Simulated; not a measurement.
Given:

SnS (space group Cmcm)

Space group Cmcm (No. 63); a = 4.062 Å, b = 11.568 Å, c = 4.063 Å, α = 90.00°, β = 90.00°, γ = 90.00°

| atom | site | symmetry | x | y | z |
|---|---|---|---|---|---|
| Sn | 4c | m2m | 0.0000 | 0.1251 | 0.2500 |
| S | 4c | m2m | 0.0000 | 0.3476 | 0.2500 |
(The calculation used a cell of 4 atoms; values per cell refer to that cell.)

Equation-of-state scan: isotropic scaling of the cell above, V₀ being its volume. The atoms relax within the cell's symmetry.

Method: r2SCAN+rVV10 (plane waves to 500 eV, PAW, scalar-relativistic). k mesh 9×9×8 (Γ-centred), Fermi-Dirac smearing 0.05 eV. E stands for the smeared free energy. Compression counts positive. With the shape held, the modulus is that of even scaling; a crystal free to change shape is softer. SnS was relaxed with its symmetry unable to fall. This is one of several known forms of SnS; the measured ambient cells at hand have space group No. 62. The zero of ΔE is the relaxed starting cell.

The scan covers V/V₀ from 0.940 to 1.060 in 11 points.

Q: What is the fitted pressure derivative B₀′?

A: 5.7.

Q: What bulk modulus at fixed cell shape B₀ follows from a third-order Birch-Murnaghan fit?

A: 41.5 GPa.

(A scan under strain: stresses follow from slopes of the energy per volume, elastic moduli from its curvatures.)
